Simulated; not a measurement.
A starting guess for Ga2O3:

```
CELL_PARAMETERS angstrom
      2.42740     1.40146     4.41719
     -2.42740     1.40146     4.41719
      0.00000    -2.80292     4.41719
ATOMIC_POSITIONS crystal
  Ga 0.35216 0.35216 0.35216
  Ga 0.14784 0.14784 0.14784
  Ga 0.64784 0.64784 0.64784
  Ga 0.85216 0.85216 0.85216
  O  0.55610 0.94390 0.25000
  O  0.25000 0.55610 0.94390
  O  0.94390 0.25000 0.55610
  O  0.44390 0.05610 0.75000
  O  0.75000 0.44390 0.05610
  O  0.05610 0.75000 0.44390
```

### Question
What pressure and largest force component does plane-wave PAW r²SCAN find here?

### Answer
18.6 GPa and 0.52 eV/Å.

### Question
Cell and atoms are relaxed under the start's symmetry. What changes?

### Answer
The volume grows by 6.9 % and the energy changes by -39 meV/atom; space group R-3c. Structure at the end of this first relaxation, on a 6×6×6 k-mesh:
```
CELL_PARAMETERS angstrom
      2.49238     1.43898     4.48029
     -2.49238     1.43898     4.48029
      0.00000    -2.87795     4.48029
ATOMIC_POSITIONS crystal
  Ga 0.35540 0.35540 0.35540
  Ga 0.14460 0.14460 0.14460
  Ga 0.64460 0.64460 0.64460
  Ga 0.85540 0.85540 0.85540
  O  0.55361 0.94639 0.25000
  O  0.25000 0.55361 0.94639
  O  0.94639 0.25000 0.55361
  O  0.44639 0.05361 0.75000
  O  0.75000 0.44639 0.05361
  O  0.05361 0.75000 0.44639
```

The cell was relaxed with r²SCAN under the symmetry of its start.

Potentials: the later of the program's two PAW sets.
